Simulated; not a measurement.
# Is this CdIn2O2 stable against decomposition?

Method: DFT PBE, scalar-relativistic, plane waves, PAW. Settings: cutoff 420 eV, Γ-centred meshes spaced at most about 0.3 Å⁻¹, and about 0.25 Å⁻¹ or finer for metals (2π included), Gaussian smearing. No spin polarisation.

Formation energies are uncorrected and refer to the elements' standard structures at the same level (O₂ as a molecule).

Temperature and zero-point effects are left out. Weakly bound directions are ill-defined at this level, which has no dispersion term (CdIn2O2 P4/mmm).

The competitors are the elements and 8 reference phases of this chemical system (from databases or known types: Cd3In, CdIn, CdIn2O4, CdIn3, CdO, CdO2, In2O3, InO2), relaxed at the same level; other known phases may be missing.

The candidate was reached from: random cell.

```
Cd In O
1.0
     3.21266    0.00000    0.00000
     0.00000    3.21266    0.00000
     0.00000    0.00000   10.49228
Cd In O
1 2 2
Direct
  0.00000 0.00000 0.00000
  0.50000 0.50000 0.69014
  0.50000 0.50000 0.30986
  0.50000 0.50000 0.50000
  0.50000 0.50000 0.00000
```

Question: Where does it stand against these competitors?

Answer: Not stable. Its formation energy is -0.441 eV/atom. The lowest competing mixture at this composition is this:

| phase | space group | source | share of atoms | ΔE_f (eV/atom) |
| --- | --- | --- | --- | --- |
| Cd | - | element | 0.2000 | -0.0060 |
| In | - | element | 0.1333 | -0.0017 |
| In2O3 | Ia-3 (No. 206) | Materials Project | 0.6667 | -1.556 |

The lowest database cells of Cd (-0.0060) and In (-0.0017) lie slightly below the reference, hence the non-zero entries.

The mixture lies at -1.039 eV/atom, and the candidate lies 0.60 eV/atom above it. The candidate matches no cell in the subsets of the Crystallography Open Database and the Materials Project at hand. The margin is far too high for a likely synthesis.
